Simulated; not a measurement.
## E(M) for RbGdS2 (R-3m)

The source of the geometry is a measured structure from COD; atoms and cell stay fixed.

Settings: PBE, 8×8×8 k mesh, Fermi–Dirac smearing of 0.1 eV. PAW means the program on its default frozen-core files; LAPW is all-electron LAPW. Site moments are integrated in spheres about the atoms, whose radii differ between the methods.

The first input and its command:

```yaml
crystal:
  lattice:
    - [2.055, 1.1864548032, 7.6333333333]
    - [-2.055, 1.1864548032, 7.6333333333]
    - [0.0, -2.3729096064, 7.6333333333]
  atoms:
    - { symbol: Rb, position: [0.0, 0.0, 0.0] }
    - { symbol: Gd, position: [0.5, 0.5, 0.5], spin: 7.0 }
    - { symbol: S, position: [0.232, 0.232, 0.232] }
    - { symbol: S, position: [0.768, 0.768, 0.768] }
magnetization:
  spin_polarized: true
kpoints:
  mp_grid: { grid: [8, 8, 8] }
scf:
  occupations: { method: fermi_dirac, width: 0.1 }
hamiltonian:
  xc: pbe
  pseudopotentials: { kind: paw }
output:
  forces: true
  stress: true
  eigenvalues: true
  populations: true
  dos: { projected: true, de: 0.1, e_range: [-8, 5] }
  write_density: true
  write_potential: true
  elf: true
  volumetric_format: npy
```

Command: `dft run input.yaml --threads 2 --pin off --max-ram 6144MiB --backend cpu --events-out ev --progress --plain --runs-dir out`

The input for «total moment held at 9.1 μB» by PAW differs from it in these lines, output keys apart:

```diff
-    - { symbol: Gd, position: [0.5, 0.5, 0.5], spin: 7.0 }
+    - { symbol: Gd, position: [0.5, 0.5, 0.5], spin: 9.1 }
+  initial_magnetization: 9.1
+  spin_locking: { lock_magnetization: hard }
```

The input for «total moment held at 9.1 μB» by LAPW differs from it in these lines, output keys apart:

```diff
-    - { symbol: Gd, position: [0.5, 0.5, 0.5], spin: 7.0 }
+    - { symbol: Gd, position: [0.5, 0.5, 0.5], spin: 9.1 }
+  initial_magnetization: 9.1
+  spin_locking: { lock_magnetization: hard }
-  pseudopotentials: { kind: paw }
+  pseudopotentials: { kind: all_electron, lapw: { basis_error: 0.001 } }
```

The total moment M of the cell is held by giving each spin its own Fermi level. Half their difference over μB is the field that would hold M, so μB·B = dF/dM. Energies count from each method's free run. The held moment starts on the atoms that carry the free run's moments.

The free PAW run: Site moments (μB): Rb1 0.00, Gd2 6.90, S3 -0.01, S4 -0.01. Cell moment 7.00 μB.

| M (μB/cell) | ΔF PAW (meV/cell) | ΔF LAPW (meV/cell) | B, PAW (T) | largest site moment, PAW (μB) | pressure, PAW (GPa) |
| --- | --- | --- | --- | --- | --- |
| 5.60 | +1882.9 | +1881.0 | ? | 6.28 | 1.0 |
| 6.30 | +784.5 | – | -25100 | 6.60 | 1.3 |
| 8.05 | +1595.0 | – | +30450 | 7.09 | 0.6 |
| 9.10 | +3637.9 | +3640.0 | ? | 7.27 | 1.2 |

Fill in "B, PAW (T)" for the row "9.10".

+36549.

Fill in "B, PAW (T)" for the row "5.60".

-28465.

Against an unpolarised PAW run, spin polarisation gains 1868.9 meV per atom; the pressure goes from 0.0 to 0.5 GPa.

Separate runs put a uniform field on the spins (g = 2):

| field (T) | M PAW (μB/cell) | M LAPW (μB/cell) |
| --- | --- | --- |
| 300 | 7.000 | 7.000 |
| 600 | 7.000 | 7.000 |

Without U a semilocal functional puts the f levels too near the Fermi level, which can change moments and the order of magnetic states; site and cell moments are spin moments. Spin–orbit coupling is left out although heavy atoms are present. With open f shells a run can end in a state that isn't the lowest. None of this fixes the real material's magnetic order: only patterns that fit the cell were computed, without spin fluctuations and on one mesh and smearing, with a functional that can overstate moments. Left out because they would open the f shell, whose fillings are many: PAW, total moment held at 0 μB; PAW, total moment held at 1.4 μB; PAW, total moment held at 2.8 μB; PAW, total moment held at 4.2 μB; and 1 more.

Time and hardware: 13 timed runs behind this (inputs of 4 atoms) needed 8.3 s to 5.7 min of wall time each (median 17 s), on 2 threads of Arm Neoverse V2. The hosts were shared, and the program was a development build.
